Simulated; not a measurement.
Input file for the program:

Input:
```yaml
crystal:
  lattice:
    - [3.1272794515, 0.0, 0.0]
    - [-1.5636397257, 2.7083034497, 0.0]
    - [0.0, 0.0, 3.4468464808]
  atoms:
    - { symbol: Hf, position: [0.0, 0.0, 0.0] }
    - { symbol: B, position: [0.3333333333, 0.6666666667, 0.5] }
    - { symbol: B, position: [0.6666666667, 0.3333333333, 0.5] }
kpoints:
  mp_grid: { grid: [15, 15, 12] }
  band_path:
    path:
      - [[0.0, 0.0, 0.0], [0.5, 0.0, 0.0], [0.3333333333, 0.3333333333, 0.0], [0.0, 0.0, 0.0], [0.0, 0.0, 0.5], [0.5, 0.0, 0.5], [0.3333333333, 0.3333333333, 0.5], [0.0, 0.0, 0.5]]  # Γ-M-K-Γ-A-L-H-A
      - [[0.5, 0.0, 0.5], [0.5, 0.0, 0.0]]  # L-M
      - [[0.3333333333, 0.3333333333, 0.5], [0.3333333333, 0.3333333333, 0.0]]  # H-K
    npoints: 12
basis: { xc_grid: 2 }
hamiltonian:
  xc: pbesol
  pseudopotentials: { kind: paw }
scf:
  n_extra_bands: 8
  convergence: { dr2_threshold: 0.0000000001 }
  occupations: { method: gaussian, width: 0.05 }
checkpoint: { write: metal.run }
output:
  forces: true
  stress: true
  eigenvalues: true
  cutoff_correction: 700 eV
  dos:
    e_range: [-15.0, 12.0]
    de: 0.05
    nscf_kmesh: { grid: [23, 23, 18] }
    projected: { site_lists: { cell: [B, Hf] } }
```

Output (shortened):

```
Pseudopotential: Hf, paw, valence charge 26
Pseudopotential: B, paw, valence charge 3
Functional definition: PBEsol
Crystal: 3 atoms, lattice volume = 29.193 Å³
Basis set: ecut = 420 eV, 563 PW (Γ), exchange–correlation on 48×48×48 points (8 copies of the dense FFT grid, shifted against one another)
Bands: 24, of which v1, the nominal top of the filled ones, is band 16 counted from 1 (15 counted from 0)
Symmetry: 24 space group operations
Space group: P6/mmm (ITA 191), of the structure as read, at distance tolerance 3.1e-5 Å
k-points: 189 of 2700
SCF iter   1: F=—  HF=-15906.611480 eV  |F-HF|=—  |Δ(HF+E_count)|=         —  Δρ=5.76e-3  dr2=1.66e-2  ethr=1.77e-3  ⟨swp⟩=4.8  Hψ=17714  notcnv=0  defer=83
preconditioner: auto → none
SCF iter   2: F=—  HF=-15906.606785 eV  |F-HF|=—  |Δ(HF+E_count)|=   4.69e-3  Δρ=2.52e-3  dr2=3.31e-3  ethr=5.19e-5  ⟨swp⟩=1.3  Hψ=6219  notcnv=0  defer=277
SCF iter   3: F=—  HF=-15906.605918 eV  |F-HF|=—  |Δ(HF+E_count)|=   8.67e-4  Δρ=7.68e-4  dr2=9.30e-5  ethr=1.03e-5  ⟨swp⟩=2.0  Hψ=6282  notcnv=0  defer=277
SCF iter   4: F=—  HF=-15906.605776 eV  |F-HF|=—  |Δ(HF+E_count)|=   1.41e-4  Δρ=2.14e-4  dr2=9.61e-6  ethr=2.91e-7  ⟨swp⟩=2.0  Hψ=7056  notcnv=0  defer=277
SCF iter   5: F=—  HF=-15906.605789 eV  |F-HF|=—  |Δ(HF+E_count)|=   1.27e-5  Δρ=5.04e-5  dr2=3.47e-7  ethr=3.00e-8  ⟨swp⟩=2.8  Hψ=6843  notcnv=0  defer=277
SCF iter   6: F=—  HF=-15906.605787 eV  |F-HF|=—  |Δ(HF+E_count)|=   1.73e-6  Δρ=2.22e-6  dr2=4.87e-10  ethr=1.09e-9  ⟨swp⟩=1.8  Hψ=4283  notcnv=0  defer=277
SCF iter   7: F=-15906.605787 eV  HF=-15906.605787 eV  |F-HF|=3.64e-12  |Δ(HF+E_count)|=  2.76e-10  Δρ=3.04e-7  dr2=7.56e-12  ethr=1.00e-12  ⟨swp⟩=8.7  Hψ=20404  notcnv=0
SCF 1 converged in 7 iterations: F = -15906.605787 eV  dr2 = 7.56e-12
NSCF: frozen V_eff on 111 k-points
NSCF: frozen V_eff on 560 k-points
SCF converged after 7 iterations
Free energy (F): -15906.605787 eV
Harris-Foulkes:  -15906.605787 eV  (|F-HF|=3.64e-12)
Internal energy: -15906.605457 eV  (E = F + TS)
E sigma→0 (E₀):  -15906.605622 eV
Entropy (-TS):   -0.000330 eV (-0.110 meV/atom)
Estimated correction to a cutoff of 700 eV: -0.004471 eV
Fermi energy:    20.786793 eV
--- Per-component energies (eV) ---
  E_band       = 138.564978
  E_kinetic    = 527.576638
  E_local      = -5234.810133  (includes V_loc(G=0)·N_el)
  E_nonlocal   = -1215.973328
  E_hartree    = 2497.980007
  E_xc         = -365.025305
  E_vxc        = -346.716660  (∫ρ·V_xc dr)
  E_paw        = -6959.040087  (= ΣΔE_a)
  E_vpaw       = 1412.528372  (= ΣTr[D̂ρ^β])
  E_aug_tail   = -0.000007  (compensation charges beyond the density's cutoff)
  E_ewald      = -5158.593755
  E_core_change = 1.280513  (= ΣΔE_core)
  E_smearing   = -0.000330  (= −TS)
  E_closure    = 0.000000  (closes the sum)
  Σ components = -15906.605787   (vs F -15906.605787, Δ=0.00e0)
  [band-id]    e_kinetic+e_local+e_nonlocal+2·e_hartree+e_vxc+e_vpaw+e_augmentation_tail = 138.564895   (vs E_band 138.564978, Δ=-8.28e-5)
--- Forces (eV/Å), atoms counted from 1 ---
  atom   1  Hf     0.00000000     0.00000000     0.00000000
  atom   2  B      0.00000000     0.00000000     0.00000000
  atom   3  B      0.00000000     0.00000000     0.00000000
  max |Σ_I F_I| component: 1.11e-16 eV/Å
--- Stress (GPa, compression-positive) ---
        0.004687       0.000000       0.000000
        0.000000       0.004687       0.000000
        0.000000       0.000000       0.002123
  P = ⅓ Tr σ = 0.0038 GPa (0.038 kbar)
--- Band table (eV; the first three rows and the last of 189) ---
  k-point 0: bands = ["-40.9117", "-9.8035", "-9.2972", "-9.2972", "6.9386", "9.1064", "9.1272", "9.1397", "9.1397", "9.1438", "9.1438", "9.2430", "17.6854", "17.7734", "17.7734", "18.1032", "24.8010", "24.8010", "25.5280", "25.5280", "25.8067", "25.8067", "25.9028", "28.6414"]
  k-point 1: bands = ["-40.9112", "-9.8249", "-9.2956", "-9.2956", "7.0536", "9.1051", "9.1272", "9.1413", "9.1413", "9.1422", "9.1422", "9.2430", "16.8111", "17.8473", "17.8473", "18.9378", "23.9464", "23.9464", "25.2784", "25.2784", "25.9035", "26.8365", "26.8365", "28.6142"]
  k-point 2: bands = ["-40.9097", "-9.8826", "-9.2913", "-9.2913", "7.3863", "9.1021", "9.1271", "9.1377", "9.1377", "9.1456", "9.1456", "9.2430", "15.7227", "18.0657", "18.0657", "19.9337", "22.9218", "22.9218", "24.6244", "24.6244", "25.9055", "28.3767", "28.3767", "28.5411"]
  k-point 188: bands = ["-40.8451", "-9.9003", "-9.8155", "-9.8155", "9.1157", "9.1157", "9.1343", "9.1373", "9.1373", "9.1579", "9.2160", "11.6041", "11.6041", "15.2605", "17.5747", "17.5747", "25.3404", "26.2205", "27.8603", "27.8603", "28.2606", "28.2606", …
```

Cost: around 25 core-seconds (rough) on shared cores.

The cell was relaxed with PBEsol under the symmetry of its start; of distortions, only those at the zone centre were tested. No spin polarisation was allowed. Scalar-relativistic: spin–orbit coupling is off unless named, which matters more the heavier the elements.

Potentials: the later of the program's two PAW sets.

The program is a plane-wave DFT code.
